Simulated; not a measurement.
In PBEsol in a plane-wave PAW code, YAs in the rock salt structure (Fm-3m) relaxes to a = 5.748 Å. Y has 6 nearest neighbours from 2.87 Å (octahedral); As has 6 nearest neighbours from 2.87 Å (octahedral). Its formation energy from the elements is -1.59 eV/atom, with no fitted shifts.

Electronic character: metallic (no gap). Gap from PBEsol with spin–orbit coupling: none (metallic).

An equation-of-state fit gives a bulk modulus of 82.5 GPa. The relaxed-ion elastic constants in GPa are C11 = 200, C12 = 24.2, C44 = 38.9. The elastic constants imply a Debye temperature near 353 K. Bader charges are Y +1.67, As -1.67 e.

The workflow started from an entry of the Crystallography Open Database (COD). Whether it is the stable phase at ambient conditions was not checked. The cell was relaxed with PBEsol under the symmetry of its start; whether a distortion lowers the energy is not shown. The run is not spin-polarised. As this level gives no gap, shear constants depend on the k-mesh and smearing (Fermi–Dirac, 0.1 eV here). The references are the lowest solids computed at this level, not always the standard phases. Scalar-relativistic: spin–orbit coupling is off unless named, which matters more the heavier the elements.

Potentials: the later of the program's two PAW sets.
